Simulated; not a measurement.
TiC:
```xyz
2
Lattice="2.6822 0.0000 0.0000 0.0000 2.6822 0.0000 0.0000 0.0000 2.6822" Properties=species:S:1:pos:R:3 pbc="T T T"
Ti     0.0000     0.0000     0.0000
C      1.3411     1.3411     1.3411
```

Relaxed with PBEsol. Special points in fractions of this cell's reciprocal vectors: Γ (0.000, 0.000, 0.000); X (0.000, 0.500, 0.000); M (0.500, 0.500, 0.000); R (0.500, 0.500, 0.500).

### Question
List the band energies nearest the Fermi level at these points for plane-wave PAW PBEsol.

### Answer
In eV from the Fermi level; about four levels below and three above (degenerate sets whole), none deeper than 8.9 eV; points with the same levels are listed once.

```tsv
k	below	above
Γ	-1.68 -1.68	1.57 1.57 1.57
X	-6.55 -1.00 -1.00 -0.73	3.70 4.55 6.79 6.79
M	-3.27 -3.27 -0.65	1.84 1.84 2.92
R	-6.45 -5.57 -5.57 -5.57	4.87 4.87 7.17 7.17 7.17
```

Space group Pm-3m (CsCl type). A made-up cell: these elements were put on the sites of a structure type; neither database checked (COD, Materials Project) lists it. It is not the phase usual at ambient conditions (space group No. 225). The PBEsol relaxation kept the symmetry of its start. At this level the phase is mechanically unstable. No spin polarisation was allowed.

Potentials: the earlier of the program's two PAW sets. The files were generated under PBE; for other functionals the program regenerates the frozen cores, and for LDA and PBEsol the local potential too.
